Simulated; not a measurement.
YHO₂ in space group P2_1/m (No. 11; Y on 2e, H on 2e, O on 2e, O on 2e) at seven volumes, DFT-PBEsol with PAW potentials, shape and atoms relaxed at each. One row is withheld.

```tsv
V (Å³/atom)	P (GPa)	gap on the k-mesh (eV)
9.835	?	?
10.159	8.07	4.31
10.483	3.72	4.21
10.808	0.00	4.12
11.132	-3.19	4.03
11.456	-5.92	3.95
11.780	-8.25	3.87
```

Q: Fit the shown pressures and predict the withheld one.

A: P = (3/2)B₀(x^(7/2) − x^(5/2))[1 + (3/4)(B′ − 4)(x − 1)] with x = (V₀/V)^(2/3). Least squares on the six rows gives V₀ = 10.807 Å³/atom, B₀ = 115 GPa, B′ = 4.17. At V = 9.835, x = 1.0648 and P = 13.20 GPa. The run itself gave 13.16 GPa.

Q: Do the same for the gap.

A: A parabola in y = ln(V/V₀) gives E_g = 4.12 + (-3.0)y + (1)y² eV; at y = -0.0942 that is 4.41 eV. The run gave 4.39 eV.

The first step of the workflow began from a Materials Project structure, measured or hypothetical; the Crystallography Open Database copy checked does not list it. Its standing as an ambient phase is unchecked. The PBEsol relaxation kept the symmetry of its start; its stability against distortions is not shown here. The run is not spin-polarised. Spin–orbit coupling is left out wherever it is not named.

Potentials: the later of the program's two PAW sets.
